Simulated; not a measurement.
Does relaxation matter for the field gradients of ZnS with Ag replacing Zn?

Start: a supercell of ZnS (space group P6_3mc) built from a structure deposited in the COD, with all atoms left at the host's positions.

```cif
data_Zn11AgS12
_symmetry_space_group_name_H-M 'P31m'
_symmetry_Int_Tables_number 157
_cell_length_a 6.6211
_cell_length_b 6.6211
_cell_length_c 12.5200
_cell_angle_alpha 90.000
_cell_angle_beta 90.000
_cell_angle_gamma 120.000
loop_
_atom_site_label
_atom_site_type_symbol
_atom_site_symmetry_multiplicity
_atom_site_Wyckoff_symbol
_atom_site_fract_x
_atom_site_fract_y
_atom_site_fract_z
Zn1 Zn 3 c 0.6667 0.6667 0.0000
Zn4 Zn 3 c 0.6667 0.6667 0.5000
Ag Ag 1 a 0.0000 0.0000 0.2500
Zn8 Zn 2 b 0.3333 0.6667 0.2500
Zn10 Zn 3 c 0.0000 0.6667 0.7500
S13 S 3 c 0.6667 0.6667 0.1875
S16 S 3 c 0.6667 0.6667 0.6875
S19 S 1 a 0.0000 0.0000 0.4375
S20 S 2 b 0.3333 0.6667 0.4375
S22 S 3 c 0.0000 0.6667 0.9375
```

One atom of each set is listed.

All values are calculated (DFT, PBE, plane waves and PAW, scalar-relativistic, 420 eV cutoff, Γ-centred 3×3×2 k-points, Fermi–Dirac smearing 0.01 eV, cell charge -1), not measured.

The largest force at the start is 1.7 eV/Å. Relaxing the ions at fixed cell moves them by 0.165 Å at most (atom 19, S) and 0.062 Å rms. End positions:

Zn1 (0.6628, 0.6628, 0.0019)
Zn4 (0.6657, 0.6657, 0.4999)
Ag (0.0000, 0.0000, 0.2515)
Zn8 (0.3333, 0.6667, 0.2461)
Zn10 (0.0000, 0.6694, 0.7508)
S13 (0.6485, 0.6485, 0.1837)
S16 (0.6634, 0.6634, 0.6882)
S19 (0.0000, 0.0000, 0.4507)
S20 (0.3333, 0.6667, 0.4367)
S22 (0.0000, 0.6702, 0.9361)

| site | moved (Å) | first shell before | first shell after | V_zz before (10²¹ V/m²) | η before |
| --- | --- | --- | --- | --- | --- |
| Zn1 | 0.035 | 4 S at 2.34–2.35 Å | 4 S at 2.28–2.36 Å | -1.27 | 0.19 |
| Zn4 | 0.007 | 4 S at 2.34–2.35 Å | 4 S at 2.30–2.36 Å | -1.18 | 0.75 |
| Ag | 0.019 | 4 S at 2.34–2.35 Å | 4 S at 2.48–2.49 Å | 1.81 | 0.00 |
| Zn8 | 0.049 | 4 S at 2.34–2.35 Å | 4 S at 2.29–2.39 Å | 1.56 | 0.00 |
| Zn10 | 0.021 | 4 S at 2.34–2.35 Å | 4 S at 2.32–2.34 Å | -0.47 | 0.27 |
| S13 | 0.129 | 3 Zn at 2.34–2.35 Å, 1 Ag at 2.34 Å | 3 Zn at 2.28–2.29 Å, 1 Ag at 2.48 Å | -3.90 | 0.78 |
| S16 | 0.024 | 4 Zn at 2.34–2.35 Å | 4 Zn at 2.34–2.36 Å | -0.88 | 0.00 |
| S19 | 0.165 | 3 Zn at 2.34 Å, 1 Ag at 2.35 Å | 3 Zn at 2.30 Å, 1 Ag at 2.49 Å | -3.73 | 0.00 |
| S20 | 0.009 | 4 Zn at 2.34–2.35 Å | 4 Zn at 2.34–2.39 Å | -0.49 | 0.00 |
| S22 | 0.029 | 4 Zn at 2.34–2.35 Å | 4 Zn at 2.32–2.36 Å | 0.53 | 0.51 |

Q: What are V_zz and η after the relaxation?

A: 

| site | V_zz after | η after | change of V_zz |
| --- | --- | --- | --- |
| Zn1 | -2.49 | 0.39 | -1.22 |
| Zn4 | -1.73 | 0.52 | -0.55 |
| Ag | 0.98 | 0.00 | -0.83 |
| Zn8 | 2.93 | 0.00 | +1.37 |
| Zn10 | -0.87 | 0.21 | -0.40 |
| S13 | -4.06 | 0.75 | -0.16 |
| S16 | -1.01 | 0.41 | -0.13 |
| S19 | -4.67 | 0.00 | -0.94 |
| S20 | -0.55 | 0.00 | -0.06 |
| S22 | -0.73 | 0.66 | – |

The largest change of V_zz along a kept axis is on Zn8, from 1.56 to 2.93. In per cent, |V_zz| changes by +47 to +97 on Zn, -46 on Ag, +4 to +25 on S (all sites that start above 0.5, bar those whose gradient vanishes or changes sign or whose main axis turns by over 40°). Where |V_zz| stays above 0.1 and the axes keep their order, η moves most on S16, from 0.00 to 0.41. On Zn10 V_xx and V_yy change places (or their axes turn by over 50°), so the two values of η hide a larger change. On S22 the largest principal value lies along another axis in the second run, so the two V_zz can't be compared directly. The host's own positions weren't relaxed first, so part of the change far from the defect can be the host's relaxation.

The defect repeats with the cell of 24 atoms, so it feels its images: sites between two images don't show the values beside a lone defect, and zeros or small values of η there can come from the images' arrangement. S and Zn carry a gradient in the pure host already, so the values there aren't the defect's effect alone. A uniform background compensates the cell's charge.
Before: Without spin–orbit coupling (the program notes it for Ag) the gradients can shift by some per cent, and by up to a factor of two, as the program warns. The neighbours have not yet relaxed around the defect (largest force 1.7 eV/Å), so a real crystal will differ.
After: The relaxation keeps the site symmetry 3m of the start, so the impurity can move only along its axis; a start off the site could end lower. Without spin–orbit coupling (the program notes it for Ag) the gradients can shift by some per cent, and by up to a factor of two, as the program warns.

Of two timed runs behind this (inputs of 24 atoms), the shorter took 81 s of wall time and the longer 2.6 min, on one thread of Arm Neoverse V1. Launch command: `dft run input.yaml --threads 1 --pin off --max-ram 3072MiB --backend cpu --events-out ev --progress --plain --runs-dir out`. The machines were shared, so the times are rough. The program was a development build.
